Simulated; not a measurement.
# Gd, first-principles data

Gd:
```xyz
1
Lattice="-1.9750 1.9750 1.9750 1.9750 -1.9750 1.9750 1.9750 1.9750 -1.9750" Properties=species:S:1:pos:R:3 pbc="T T T"
Gd     0.0000     0.0000     0.0000
```
Starting moments (μB, in the order of the atoms Gd): 7.6.

Space group Im-3m (No. 229), bcc (W type); conventional cell a = b = c = 3.950 Å, α = β = γ = 90.00°.

Method: PBEsol (plane waves, PAW). The cell and atoms are relaxed at this level. Other levels are named where they apply.

**Cell and energy**

```json
{
 "volume_per_atom": "30.82 Å³",
 "density": "8.47 g/cm³"
}
```

**Electronic structure**

```json
{
 "electronic_character": "metallic (no gap)",
 "Density of states at the Fermi level": "1.6 states/eV per atom (mean over ±0.08 eV)"
}
```

**Magnetism**

```json
{
 "magnetic_order": "ferromagnetic",
 "net_moment": "7.63 μB per atom"
}
```

**Mechanics**

```json
{
 "Bulk modulus (Birch–Murnaghan fit)": "35.5 GPa",
 "Pressure derivative B′": "3.5",
 "Elastic constants (relaxed ions, GPa)": "C11 = 28.7, C12 = 37.8, C44 = 25.2",
 "mechanical_stability": "unstable (C has a negative eigenvalue)"
}
```

The workflow started from an entry of the Crystallography Open Database (COD), which files this formula under 2 space groups. It is not the phase usual at ambient conditions (space group No. 194). The cell was relaxed with PBEsol under the symmetry of its start. The final state is ferromagnetic, chosen from 3 collinear starts compared on coarse meshes (ties went to the first, and starts can fall back to one state), not a proven ground state. Caveat: open 4f shells can settle in a state that is not the lowest. No Hubbard U is applied. As this level gives no gap, shear constants depend on the k-mesh and smearing (Fermi–Dirac, 0.1 eV here). On the denser mesh and wider smearing of the elastic run this cell carries a stress of 0.3 GPa. Spin–orbit coupling is left out wherever it is not named.

Potentials: the later of the program's two PAW sets.
